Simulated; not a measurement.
# A Ge vacancy next to As started on a Ge site in diamond Ge, 63 atoms, charge −1

All numbers below come from an electronic-structure code, DFT, PBEsol, PAW, plane waves.

Command:

```sh
dft run in.yaml --threads 4 --pin off --max-ram 42750MiB --runs-dir r --events-out ev --progress --plain --backend cuda --devices 0, --max-vram 37GiB
```

The input less its lattice and atoms:

```yaml
crystal:
  symmetry: { detect: false }
kpoints:
  mp_grid: { grid: [1, 1, 1], shift: [0.25, 0.25, 0.25] }
hamiltonian:
  xc: pbesol
total_charge: -1
scf:
  occupations: { method: fermi_dirac, width: 0.01 }
relax:
  f_tol: 0.03
  max_steps: 80
  escape_saddle: false
  adjacent_minimum: "off"
output:
  forces: true
  eigenvalues: true
  populations: true
  charged_corrections: { epsilon: 16 }
```

Start:

```
Ge As
1.0
    11.35118    0.00000    0.00000
     0.00000   11.35118    0.00000
     0.00000    0.00000   11.35118
Ge As
62 1
Direct
  0.99861 0.00034 0.99978
  0.99875 0.99958 0.50252
  0.00349 0.49835 0.99967
  0.99867 0.50030 0.50035
  0.50042 0.00053 0.99991
  0.50049 0.00097 0.49977
  0.49910 0.49899 0.99994
  0.12342 0.12656 0.12363
  0.12488 0.12711 0.62407
  0.12494 0.62559 0.12280
  0.12909 0.62538 0.62217
  0.62725 0.12244 0.12666
  0.62443 0.12517 0.62270
  0.62430 0.62636 0.12170
  0.25151 0.24951 0.99982
  0.24720 0.25094 0.50159
  0.24913 0.74996 0.00112
  0.24470 0.75174 0.50181
  0.74857 0.25157 0.99905
  0.75102 0.25171 0.50094
  0.74725 0.75121 0.99920
  0.74970 0.74996 0.49913
  0.37581 0.37764 0.12685
  0.37740 0.37542 0.62514
  0.37656 0.87712 0.12317
  0.37365 0.87564 0.62524
  0.87798 0.37351 0.12403
  0.87706 0.37705 0.62697
  0.87510 0.87831 0.12781
  0.87577 0.87799 0.62338
  0.25004 0.99883 0.24975
  0.25093 0.00468 0.75066
  0.24777 0.50070 0.25158
  0.25025 0.50289 0.75155
  0.74908 0.99994 0.25078
  0.74840 0.00278 0.75101
  0.74856 0.50301 0.25028
  0.74717 0.49859 0.75268
  0.37434 0.12430 0.37601
  0.37600 0.12421 0.87329
  0.37337 0.62505 0.37108
  0.37625 0.62652 0.87440
  0.87688 0.12718 0.37303
  0.87499 0.12444 0.87227
  0.87678 0.62245 0.37855
  0.87340 0.62714 0.87533
  0.00109 0.25414 0.25093
  0.00284 0.25011 0.75006
  0.00111 0.75112 0.24968
  0.99935 0.74784 0.75043
  0.50010 0.24925 0.25066
  0.50428 0.24753 0.75139
  0.50119 0.74919 0.25115
  0.50109 0.74839 0.75428
  0.12320 0.37588 0.37889
  0.12627 0.37608 0.87530
  0.12355 0.87394 0.37523
  0.12661 0.87615 0.87512
  0.62491 0.37545 0.37853
  0.62133 0.37506 0.87531
  0.62393 0.87292 0.37531
  0.62925 0.87294 0.87537
  0.62421 0.62374 0.62400
```

Steps:

```tsv
step	energy less the first (eV)	largest force component (eV/Å)
start	0.000	0.889
1	-0.761	0.415
2	-1.147	0.177
3	-1.203	0.071
4	-1.209	0.033
5	-1.213	0.073
6	-1.219	0.070
7	-1.227	0.040
8	-1.231	0.009
```

A structure on the way, about -1.21 eV from the start:

```xyz
63
Lattice="11.3512 0.0000 0.0000 0.0000 11.3512 0.0000 0.0000 0.0000 11.3512" Properties=species:S:1:pos:R:3 pbc="T T T"
Ge    0.0091    0.0134    0.0153
Ge   11.3446   11.3481    5.6918
Ge   11.3389    5.6885   11.3440
Ge   11.3479    5.6745    5.6719
Ge    5.6852   11.3435   11.3454
Ge    5.6691    0.0023    5.6731
Ge    5.6691    5.6740   11.3510
Ge    1.4302    1.4327    1.4342
Ge    1.4390    1.4432    7.0911
Ge    1.4331    7.0959    1.4363
Ge    1.4253    7.0943    7.0990
Ge    7.0903    1.4394    1.4369
Ge    7.0905    1.4320    7.0985
Ge    7.1016    7.1027    1.4157
Ge    2.8569    2.8610    0.0243
Ge    2.9202    2.9244    5.7607
Ge    2.8516    8.5177    0.0022
Ge    2.8834    8.4554    5.6550
Ge    8.5141    2.8549    0.0029
Ge    8.4503    2.8864    5.6518
Ge    8.5186    8.5220   11.3421
Ge    8.4338    8.4379    5.7213
Ge    4.2714    4.2746    1.4670
Ge    4.4971    4.5055    6.9152
Ge    4.2552    9.9334    1.4382
Ge    4.2607    9.9097    7.0891
Ge    9.9310    4.2596    1.4365
Ge    9.9037    4.2641    7.0868
Ge    9.9319    9.9368    1.4238
Ge    9.9002    9.9046    7.0837
Ge    2.8634    0.0261    2.8666
Ge    2.8479    0.0028    8.5194
Ge    2.9056    5.7432    2.9096
Ge    2.8734    5.6372    8.4603
Ge    8.5130    0.0042    2.8564
Ge    8.5146    0.0020    8.5133
Ge    8.4604    5.6525    2.8713
Ge    8.4329    5.7178    8.4394
Ge    4.2717    1.4762    4.2809
Ge    4.2560    1.4384    9.9339
Ge    4.4778    6.9286    4.4575
Ge    4.2535    7.0838    9.9041
Ge    9.9271    1.4433    4.2583
Ge    9.9319    1.4252    9.9350
Ge    9.9024    7.0903    4.2607
Ge    9.9030    7.0887    9.8980
Ge    0.0218    2.8645    2.8652
Ge   11.3499    2.8533    8.5188
Ge   11.3510    8.5178    2.8563
Ge   11.3491    8.5191    8.5131
Ge    5.7430    2.9134    2.9123
Ge    5.6333    2.8796    8.4594
Ge    5.6541    8.4626    2.8721
Ge    5.7144    8.4369    8.4393
Ge    1.4695    4.2742    4.2808
Ge    1.4335    4.2602    9.9336
Ge    1.4398    9.9322    4.2578
Ge    1.4193    9.9360    9.9351
Ge    6.9212    4.4913    4.4621
Ge    7.0796    4.2584    9.9049
Ge    7.0853    9.9092    4.2639
Ge    7.0839    9.9075    9.8985
As    6.7819    6.7845    6.7877
```

End:

```xyz
63
Lattice="11.3512 0.0000 0.0000 0.0000 11.3512 0.0000 0.0000 0.0000 11.3512" Properties=species:S:1:pos:R:3 pbc="T T T"
Ge    0.0088    0.0102    0.0164
Ge    0.0019    0.0032    5.7082
Ge   11.3234    5.6785    0.0023
Ge   11.3505    5.6800    5.6688
Ge    5.6805   11.3290    0.0056
Ge    5.6758    0.0041    5.6695
Ge    5.6698    5.6750   11.3486
Ge    1.4219    1.4231    1.4508
Ge    1.4559    1.4596    7.0822
Ge    1.4258    7.1033    1.4257
Ge    1.4419    7.0706    7.1108
Ge    7.0961    1.4349    1.4315
Ge    7.0650    1.4554    7.1029
Ge    7.1178    7.1151    1.3876
Ge    2.8356    2.8372    0.0308
Ge    2.9495    2.9526    5.7904
Ge    2.8540    8.5160    0.0002
Ge    2.9152    8.4228    5.6825
Ge    8.5142    2.8541    0.0009
Ge    8.4175    2.9227    5.6689
Ge    8.5265    8.5325   11.3225
Ge    8.4361    8.4361    5.7355
Ge    4.2648    4.2608    1.4445
Ge    4.5376    4.5607    6.9340
Ge    4.2508    9.9304    1.4425
Ge    4.2753    9.9128    7.0890
Ge    9.9288    4.2556    1.4397
Ge    9.9078    4.2741    7.0845
Ge    9.9360    9.9400    1.4209
Ge    9.9029    9.9111    7.0812
Ge    2.8677    0.0198    2.8867
Ge    2.8463    0.0011    8.5184
Ge    2.8863    5.7156    2.8844
Ge    2.8586    5.5897    8.4889
Ge    8.5137    0.0050    2.8598
Ge    8.5085    0.0160    8.5024
Ge    8.4693    5.6665    2.8557
Ge    8.4283    5.7124    8.4444
Ge    4.2702    1.4855    4.2943
Ge    4.2535    1.4217    9.9502
Ge    4.4782    6.9266    4.3692
Ge    4.2428    7.0745    9.8974
Ge    9.9102    1.4556    4.2670
Ge    9.9321    1.4259    9.9287
Ge    9.9038    7.1003    4.2638
Ge    9.9090    7.0915    9.8899
Ge    0.0156    2.8641    2.8821
Ge   11.3495    2.8479    8.5189
Ge    0.0017    8.5154    2.8618
Ge    0.0056    8.5161    8.5044
Ge    5.7292    2.9025    2.8978
Ge    5.5895    2.8707    8.4831
Ge    5.6801    8.4700    2.8596
Ge    5.7133    8.4286    8.4444
Ge    1.4749    4.2670    4.2947
Ge    1.4146    4.2571    9.9536
Ge    1.4518    9.9147    4.2652
Ge    1.4219    9.9367    9.9288
Ge    6.9082    4.5241    4.3914
Ge    7.0700    4.2480    9.8997
Ge    7.1009    9.9110    4.2701
Ge    7.0856    9.9157    9.8884
As    6.7862    6.7838    6.8038
```

The calculation finished and met its thresholds.

Time: 97 s of wall time on one NVIDIA H100 with 4 processor threads, on a host shared with other runs; peak host memory 1.6 GiB.

How much energy did the relaxation gain, and which atom moved most?

1.23 eV in 8 steps, from a start with small random displacements; atom 63 (As) moved 0.51 Å, the median atom 0.05 Å (drift of the whole cell removed).
